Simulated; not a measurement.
## Computed properties of LaWN$_{3}$

LaWN3:
```
CELL_PARAMETERS angstrom
      2.81667     1.62621     4.53877
     -2.81667     1.62621     4.53877
      0.00000    -3.25241     4.53877
ATOMIC_POSITIONS crystal
  La 0.75000 0.75000 0.75000
  La 0.25000 0.25000 0.25000
  W  0.00000 0.00000 0.00000
  W  0.50000 0.50000 0.50000
  N  0.30066 0.75000 0.19934
  N  0.69934 0.25000 0.80066
  N  0.19934 0.30066 0.75000
  N  0.80066 0.69934 0.25000
  N  0.75000 0.19934 0.30066
  N  0.25000 0.80066 0.69934
```

Space group R-3c (No. 167); conventional cell a = b = 5.6333 Å, c = 13.6163 Å, α = β = 90.00°, γ = 120.00°.

Method: plane-wave PAW PBEsol. The cell and atoms are relaxed at this level. Other levels are named where they apply.

### Cell and energy

```
Quantity                                                       Value
-----------------------------------------------------  -------------
Volume per atom                                             12.47 Å³
Density                                                   9.71 g/cm³
Formation energy from the elements (no fitted shifts)  -1.11 eV/atom
```

### Electronic structure

```
Property                                                                    Result
------------------------------------  --------------------------------------------
Electronic character                                             metallic (no gap)
Density of states at the Fermi level  0.14 states/eV per atom (mean over ±0.08 eV)
```

### Mechanics

```
Quantity                             Result
----------------------------------  -------
Bulk modulus (Birch–Murnaghan fit)  256 GPa
Pressure derivative B′                  4.2
```

The first step of the workflow began from a Materials Project structure, measured or hypothetical; the Crystallography Open Database copy checked does not list it. Its standing as an ambient phase is unchecked. The cell was relaxed with PBEsol under the symmetry of its start; its stability against distortions is not shown here. The run is not spin-polarised. The references are the lowest solids computed at this level, not always the standard phases (solids in place of the gases). Spin–orbit coupling is left out wherever it is not named.

Potentials: the later of the program's two PAW sets.
